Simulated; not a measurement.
Input:

Input:
```yaml
crystal:
  lattice:
    - [3.5099999276, 0.0, 0.0]
    - [-1.7549999638, 3.0397491046, 0.0]
    - [0.0, 0.0, 5.56335]
  atoms:
    - { symbol: Lu, position: [0.3333333333, 0.6666666667, 0.75] }
    - { symbol: Lu, position: [0.6666666667, 0.3333333333, 0.25] }
kpoints:
  mp_grid: { grid: [11, 11, 6] }
basis: { xc_grid: 2 }
hamiltonian:
  xc: pbesol
  pseudopotentials: { paw: { folder: ./paw }, kind: paw }
scf:
  occupations: { method: gaussian, width: 0.1 }
relax:
  f_tol: 0.02
  max_steps: 150
  cell: {}
output: { eigenvalues: true }
```

Output (shortened):

```
Pseudopotential: Lu, paw, valence charge 25
Functional definition: PBEsol
Crystal: 2 atoms, lattice volume = 59.358 Å³
Basis set: ecut = 420 eV, 1141 PW (Γ), exchange–correlation on 48×48×80 points (8 copies of the dense FFT grid, shifted against one another)
Bands: 31, of which v1, the nominal top of the filled ones, is band 25 counted from 1 (24 counted from 0)
Symmetry: 24 space group operations
Space group: P63/mmc (ITA 194), of the structure as read, at distance tolerance 3.9e-5 Å
k-points: 64 of 726
SCF iter   1: F=—  HF=-29224.236953 eV  |F-HF|=—  |Δ(HF+E_count)|=         —  Δρ=1.65e-2  dr2=2.40e-1  ethr=3.10e-3  ⟨swp⟩=5.2  Hψ=8472  notcnv=0
preconditioner: auto → Kerker (q_TF=auto, 2.651 Å⁻¹)
SCF iter   2: F=—  HF=-29224.185549 eV  |F-HF|=—  |Δ(HF+E_count)|=   5.14e-2  Δρ=1.14e-2  dr2=1.14e-1  ethr=4.81e-4  ⟨swp⟩=3.0  Hψ=4615  notcnv=0  defer=69
SCF iter   3: F=—  HF=-29224.171958 eV  |F-HF|=—  |Δ(HF+E_count)|=   1.36e-2  Δρ=6.31e-3  dr2=1.25e-2  ethr=2.27e-4  ⟨swp⟩=3.2  Hψ=4100  notcnv=0  defer=69
SCF iter   4: F=—  HF=-29224.165255 eV  |F-HF|=—  |Δ(HF+E_count)|=   6.70e-3  Δρ=1.68e-3  dr2=2.35e-3  ethr=2.51e-5  ⟨swp⟩=3.1  Hψ=5332  notcnv=0  defer=69
SCF iter   5: F=—  HF=-29224.162790 eV  |F-HF|=—  |Δ(HF+E_count)|=   2.47e-3  Δρ=9.64e-4  dr2=6.20e-4  ethr=4.69e-6  ⟨swp⟩=2.3  Hψ=3684  notcnv=0  defer=69
SCF iter   6: F=—  HF=-29224.161755 eV  |F-HF|=—  |Δ(HF+E_count)|=   1.03e-3  Δρ=1.50e-4  dr2=1.20e-5  ethr=1.24e-6  ⟨swp⟩=3.0  Hψ=4356  notcnv=0  defer=69
SCF iter   7: F=—  HF=-29224.161761 eV  |F-HF|=—  |Δ(HF+E_count)|=   6.47e-6  Δρ=6.45e-5  dr2=1.91e-6  ethr=2.40e-8  ⟨swp⟩=2.8  Hψ=3658  notcnv=0  defer=69
SCF iter   8: F=-29224.161759 eV  HF=-29224.161759 eV  |F-HF|=9.33e-8  |Δ(HF+E_count)|=   2.08e-6  Δρ=1.04e-5  dr2=5.68e-8  ethr=2.00e-10  ⟨swp⟩=13.5  Hψ=17206  notcnv=0
SCF 1 converged in 8 iterations: F = -29224.161759 eV  dr2 = 5.68e-8
relax step   1: F+E_penalty+E_count = -29224.16175887 eV  Δ(F+E_penalty+E_count) = +0.000e0 eV  max|allowed force component| = 2.313e-17 eV/Å  Δτ_max = 0.0000 Å  P = -3.424 GPa  Ω = 59.358 Å³  (8 SCF iters, dr2 threshold 1.00e-7 eV, accepted)
Crystal: 2 atoms, lattice volume = 54.488 Å³
Basis set: ecut = 420 eV, 1085 PW (Γ), exchange–correlation on 48×48×80 points (8 copies of the dense FFT grid, shifted against one another)
iter 1 solved again at ethr=2.43e-6 eV; its pass at ethr=3.10e-3 eV (dr2=1.21e-3 eV) is discarded
SCF iter   1: F=—  HF=-29224.217733 eV  |F-HF|=—  |Δ(HF+E_count)|=         —  Δρ=3.14e-3  dr2=2.55e-3  ethr=2.43e-6  ⟨swp⟩=3.6  Hψ=18251  notcnv=0
preconditioner: auto → Kerker (q_TF=auto, 2.689 Å⁻¹)
SCF iter   2: F=—  HF=-29224.217015 eV  |F-HF|=—  |Δ(HF+E_count)|=   7.18e-4  Δρ=7.01e-4  dr2=1.65e-4  ethr=1.79e-6  ⟨swp⟩=4.3  Hψ=5853  notcnv=0
SCF iter   3: F=—  HF=-29224.216505 eV  |F-HF|=—  |Δ(HF+E_count)|=   5.10e-4  Δρ=9.74e-4  dr2=2.42e-4  ethr=1.16e-7  ⟨swp⟩=4.0  Hψ=5725  notcnv=0
SCF iter   4: F=—  HF=-29224.216430 eV  |F-HF|=—  |Δ(HF+E_count)|=   7.46e-5  Δρ=1.82e-4  dr2=1.18e-5  ethr=1.16e-7  ⟨swp⟩=3.6  Hψ=4849  notcnv=0
SCF iter   5: F=—  HF=-29224.216439 eV  |F-HF|=—  |Δ(HF+E_count)|=   9.08e-6  Δρ=4.75e-5  dr2=1.18e-6  ethr=8.33e-9  ⟨swp⟩=3.2  Hψ=5045  notcnv=0
SCF iter   6: F=—  HF=-29224.216439 eV  |F-HF|=—  |Δ(HF+E_count)|=   3.69e-8  Δρ=1.55e-5  dr2=9.79e-8  ethr=1.41e-10  ⟨swp⟩=11.1  Hψ=14519  notcnv=0
SCF iter   7: F=-29224.216439 eV  HF=-29224.216439 eV  |F-HF|=8.46e-9  |Δ(HF+E_count)|=   2.36e-8  Δρ=2.50e-6  dr2=4.21e-9  ethr=6.88e-11  ⟨swp⟩=6.0  Hψ=9792  notcnv=0
SCF 2 converged in 7 iterations: F = -29224.216439 eV  dr2 = 4.21e-9
relax step   2: F+E_penalty+E_count = -29224.21643915 eV  Δ(F+E_penalty+E_count) = -5.468e-2 eV  max|allowed force component| = 7.401e-17 eV/Å  Δτ_max = 0.0000 Å  P = +0.363 GPa  Ω = 54.488 Å³  energy of the carried Pulay correction = +1.501e-3 eV  (7 SCF …
Crystal: 2 atoms, lattice volume = 54.902 Å³
iter 1 solved again at ethr=7.96e-8 eV; its pass at ethr=3.10e-3 eV (dr2=3.98e-5 eV) is discarded
SCF iter   1: F=—  HF=-29224.216858 eV  |F-HF|=—  |Δ(HF+E_count)|=         —  Δρ=3.05e-4  dr2=2.73e-5  ethr=7.96e-8  ⟨swp⟩=5.7  Hψ=16237  notcnv=0
preconditioner: auto → Kerker (q_TF=auto, 2.686 Å⁻¹)
SCF iter   2: F=—  HF=-29224.216857 eV  |F-HF|=—  |Δ(HF+E_count)|=   1.45e-6  Δρ=5.68e-5  dr2=1.30e-6  ethr=5.46e-8  ⟨swp⟩=3.1  Hψ=4607  notcnv=0
SCF iter   3: F=—  HF=-29224.216851 eV  |F-HF|=—  |Δ(HF+E_count)|=   5.53e-6  Δρ=9.40e-5  dr2=2.73e-6  ethr=4.00e-10  ⟨swp⟩=12.0  Hψ=16146  notcnv=0
SCF iter   4: F=-29224.216850 eV  HF=-29224.216850 eV  |F-HF|=1.45e-8  |Δ(HF+E_count)|=   9.19e-7  Δρ=1.63e-5  dr2=1.32e-7  ethr=4.00e-10  ⟨swp⟩=6.8  Hψ=14701  notcnv=0
SCF 3 converged in 4 iterations: F = -29224.216850 eV  dr2 = 1.32e-7
relax step   3: F+E_penalty+E_count = -29224.21685025 eV  Δ(F+E_penalty+E_count) = -4.111e-4 eV  max|allowed force component| = 1.249e-16 eV/Å  Δτ_max = 0.0000 Å  P = -0.027 GPa  Ω = 54.902 Å³  energy of the carried Pulay correction = +1.370e-3 eV  (4 SCF …
Crystal: 2 atoms, lattice volume = 54.873 Å³
iter 1 solved again at ethr=7.45e-10 eV; its pass at ethr=3.10e-3 eV (dr2=3.73e-7 eV) is discarded
SCF iter   1: F=—  HF=-29224.216863 eV  |F-HF|=—  |Δ(HF+E_count)|=         —  Δρ=3.29e-5  dr2=3.61e-7  ethr=7.45e-10  ⟨swp⟩=4.8  Hψ=15127  notcnv=0
preconditioner: auto → Kerker (q_TF=auto, 2.686 Å⁻¹)
SCF iter   2: F=—  HF=-29224.216865 eV  |F-HF|=—  |Δ(HF+E_count)|=   1.59e-6  Δρ=2.03e-5  dr2=1.63e-7  ethr=7.21e-10  ⟨swp⟩=2.0  Hψ=2914  notcnv=0
SCF iter   3: F=—  HF=-29224.216865 eV  |F-HF|=—  |Δ(HF+E_count)|=   9.70e-8  Δρ=1.66e-5  dr2=9.79e-8  ethr=3.26e-10  ⟨swp⟩=3.1  Hψ=4531  notcnv=0
SCF iter   4: F=-29224.216865 eV  HF=-29224.216865 eV  |F-HF|=3.01e-9  |Δ(HF+E_count)|=   1.03e-7  Δρ=2.50e-6  dr2=2.16e-9  ethr=1.35e-11  ⟨swp⟩=8.2  Hψ=16770  notcnv=0
SCF 4 converged in 4 iterations: F = -29224.216865 eV  dr2 = 2.16e-9
relax step   4: F+E_penalty+E_count = -29224.21686477 eV  Δ(F+E_penalty+E_count) = -1.452e-5 eV  max|allowed force component| = 5.551e-17 eV/Å  Δτ_max = 0.0000 Å  P = -0.001 GPa  Ω = 54.873 Å³  energy of the carried Pulay correction = +1.380e-3 eV  (4 SCF …
Crystal: 2 atoms, lattice volume = 54.873 Å³
Basis set: ecut = 420 eV, 1085 PW (Γ), exchange–correlation on 48×48×72 points (8 copies of the dense FFT grid, shifted against one another)
iter 1 solved again at ethr=2.17e-8 eV; its pass at ethr=3.10e-3 eV (dr2=1.09e-5 eV) is discarded
SCF iter   1: F=—  HF=-29224.215734 eV  |F-HF|=—  |Δ(HF+E_count)|=         —  Δρ=7.15e-5  dr2=5.21e-7  ethr=2.17e-8  ⟨swp⟩=6.9  Hψ=20111  notcnv=0
preconditioner: auto → Kerker (q_TF=auto, 2.686 Å⁻¹)
SCF iter   2: F=—  HF=-29224.215721 eV  |F-HF|=—  |Δ(HF+E_count)|=   1.32e-5  Δρ=6.46e-5  dr2=1.23e-6  ethr=1.04e-9  ⟨swp⟩=4.2  Hψ=6010  notcnv=0
SCF iter   3: F=—  HF=-29224.215720 eV  |F-HF|=—  |Δ(HF+E_count)|=   3.74e-7  Δρ=3.26e-5  dr2=2.02e-7  ethr=1.04e-9  ⟨swp⟩=3.0  Hψ=4445  notcnv=0
SCF iter   4: F=—  HF=-29224.215720 eV  |F-HF|=—  |Δ(HF+E_count)|=   1.00e-8  Δρ=6.63e-6  dr2=9.44e-9  ethr=4.05e-10  ⟨swp⟩=2.2  Hψ=3757  notcnv=0
SCF iter   5: F=—  HF=-29224.215720 eV  |F-HF|=—  |Δ(HF+E_count)|=   8.39e-9  Δρ=1.61e-6  dr2=3.28e-10  ethr=1.89e-11  ⟨swp⟩=3.5  Hψ=4899  notcnv=0
SCF iter   6: F=—  HF=-29224.215720 eV  |F-HF|=—  |Δ(HF+E_count)|=  4.51e-10  Δρ=3.87e-7  dr2=3.59e-11  ethr=1.00e-12  ⟨swp⟩=2.5  Hψ=3496  notcnv=0
SCF iter   7: F=-29224.215720 eV  HF=-29224.215720 eV  |F-HF|=1.82e-11  |Δ(HF+E_count)|=  7.28e-12  Δρ=1.12e-7  dr2=4.91e-12  ethr=1.00e-12  ⟨swp⟩=9.8  Hψ=15052  notcnv=0
SCF 5 converged in 7 iterations: F = -29224.215720 eV  dr2 = 4.91e-12
relax step   5: F+E_penalty+E_count = -29224.21572045 eV  Δ(F+E_penalty+E_count) = +1.144e-3 eV  max|allowed force component| = 5.089e-17 eV/Å  Δτ_max = 0.0000 Å  P = -0.018 GPa  Ω = 54.873 Å³  stress off target by 2.25e-2 GPa  SCF on the basis re-selected at …
basis re-selected at this cell: Δ(F+E_penalty+E_count) = +1.144e-3 eV, ΔP = -0.016 GPa vs the last step
the relaxation is at rest under the 24 symmetry operations that the run kept from its start: a minimum is not shown …
SCF converged after 7 iterations
Free energy (F): -29224.215720 eV
Harris-Foulkes:  -29224.215720 eV  (|F-HF|=1.82e-11)
Internal energy: -29224.202636 eV  (E = F + TS)
E sigma→0 (E₀):  -29224.209178 eV
Entropy (-TS):   -0.013085 eV (-6.542 meV/atom)
Fermi energy:    14.489733 eV
--- Per-component energies (eV) ---
  E_band       = 36.967999
  E_kinetic    = 836.905854
  E_local      = -13393.739038  (includes V_loc(G=0)·N_el)
  E_nonlocal   = 1370.587928
  E_hartree    = 5587.038062
  E_xc         = -412.145854
  E_vxc        = -503.585538  (∫ρ·V_xc dr)
  E_paw        = -14600.036531  (= ΣΔE_a)
  E_vpaw       = 552.722747  (= ΣTr[D̂ρ^β])
  E_aug_tail   = -0.000035  (compensation charges beyond the density's cutoff)
  E_ewald      = -8615.196791
  E_core_change = 2.383769  (= ΣΔE_core)
  E_smearing   = -0.013085  (= −TS)
  E_closure    =  0.000000  (closes the sum)
  Σ components = -29224.215720   (vs F -29224.215720, Δ=0.00e0)
  [band-id]    e_kinetic+e_local+e_nonlocal+2·e_hartree+e_vxc+e_vpaw+e_augmentation_tail = 36.968042   (vs E_band 36.967999, Δ=4.30e-5)
--- Forces (eV/Å), atoms counted from 1 ---
  atom   1  Lu     0.00000000     0.00000000     0.00000000
  atom   2  Lu     0.00000000     0.00000000     0.00000000
  max |Σ_I F_I| component: 9.25e-18 eV/Å
--- Stress (GPa, compression-positive) ---
       -0.015377       0.000000       0.000000
        0.000000      -0.015377       0.000000
        0.000000       0.000000      -0.022515
  P = ⅓ Tr σ = -0.0178 GPa (-0.178 kbar)
--- Band table (eV; the first three rows and the last of 64) ---
  k-point 0: bands = ["-41.5270", "-41.4788", "-12.5495", "-12.0230", "-12.0230", "-11.9174", "-11.9174", "-11.8724", "8.3035", "9.6608", "9.6710", "9.6813", "9.7078", "9.7078", "9.7150", "9.7150", "9.7279", "9.7279", "9.7383", "9.7665", "9.7665", "9.7882", …
  k-point 1: bands = ["-41.5238", "-41.4820", "-12.5069", "-12.0159", "-12.0159", "-11.9245", "-11.9245", "-11.9207", "8.5254", "9.6540", "9.6757", "9.6828", "9.6944", "9.6944", "9.7169", "9.7169", "9.7341", "9.7341", "9.7366", "9.7739", "9.7739", "9.7885", …
  k-point 2: bands = ["-41.5150", "-41.4909", "-12.3885", "-12.0504", "-11.9967", "-11.9967", "-11.9439", "-11.9439", "9.1545", "9.6510", "9.6638", "9.6866", "9.6866", "9.6998", "9.6998", "9.7005", "9.7299", "9.7569", "9.7569", "9.7799", "9.7799", "9.7894", …
  k-point 63: bands = ["-41.4797", "-41.4797", "-12.4188", "-12.4188", "-12.2326", "-12.2326", "-11.9886", "-11.9886", "9.6991", "9.6991", "9.7039", "9.7039", "9.7117", "9.7117", "9.7170", "9.7170", "9.7334", "9.7334", "9.7397", "9.7397", "9.7661", "9.7661", …
--- Relaxed structure (4 steps of the walk, 4 accepted, 1 SCFs on fresh bases) ---
  F+E_penalty+E_count = -29224.21572045 eV   max|allowed force component| = 5.089e-17 eV/Å   (the final SCF, on the basis selected at the relaxed cell)
  cell:  # Å, volume = 54.8726 Å³
    - [3.441101935780265, 0.0, 0.0]
    - [-1.7205509678901325, 2.980081693397518, 0.0]
    - [0.0, 0.0, 5.35093629079003]
  atoms:
    - { symbol: Lu, position: [0.3333333333333333, 0.6666666666666666, 0.7500000000000001] }
    - { symbol: Lu, position: [0.6666666666666666, 0.3333333333333333, 0.24999999999999997] }
```

Cost: about 30 core-seconds (a rough figure) on shared cores.

Space group P6_3/mmc (hcp (Mg type)). Symmetry was held in the PBEsol relaxation. Spin–orbit coupling is left out wherever it is not named.

Potentials: the earlier of the program's two PAW sets. The files were generated under PBE; for other functionals the program regenerates the frozen cores, and for LDA and PBEsol the local potential too.

The program is a plane-wave DFT code.
